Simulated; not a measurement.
A geometry of ZnAu away from equilibrium: step 13 of the relaxation of a relaxed ZnAu cell, doubled along one cell vector, shaken by Gaussian noise of σ = 0.08 Å a coordinate. Calculation: PBE (plane waves to 420 eV, PAW, scalar-relativistic). Γ-centred k-mesh 9×9×5 on the run's cell (coarser than for final values), Fermi–Dirac smearing 0.05 eV.

```xyz
8
Lattice="-0.0123 2.8346 3.9803 2.8345 -0.0123 3.9803 5.6424 5.6424 0.0022" Properties=species:S:1:pos:R:3:forces:R:3 pbc="T T T" free_energy=-65874.928 pressure_GPa=2.2
Au     1.4087     1.4423     1.9874    0.0005    0.0004   -0.0011
Au     4.2299     4.2635     1.9885    0.0004    0.0004   -0.0010
Au    -0.0017     0.0319    -0.0088   -0.0003   -0.0003    0.0010
Au     2.8195     2.8530    -0.0077   -0.0003   -0.0003    0.0010
Zn     4.2297     4.2633     5.9646   -0.0001   -0.0001    0.0009
Zn     7.0509     7.0845     5.9657   -0.0001   -0.0001    0.0009
Zn     2.8208     2.8544     3.9756    0.0000    0.0000   -0.0009
Zn     5.6420     5.6756     3.9767   -0.0001   -0.0001   -0.0009
```

Positions in Å, forces in eV/Å, free energy of the cell in eV (comparable only within this code, potentials and settings). Largest force: all forces are below 0.005 eV/Å; the geometry lies 0.03 eV/atom above the end of its relaxation.

No spin polarisation in the result.

The end of the path is a generated cell of ZnAu: the first start was made by a random draw of sites in a space group, and the end was not matched to a known phase here, so it may be hypothetical. Known forms of ZnAu include space group No. 221.
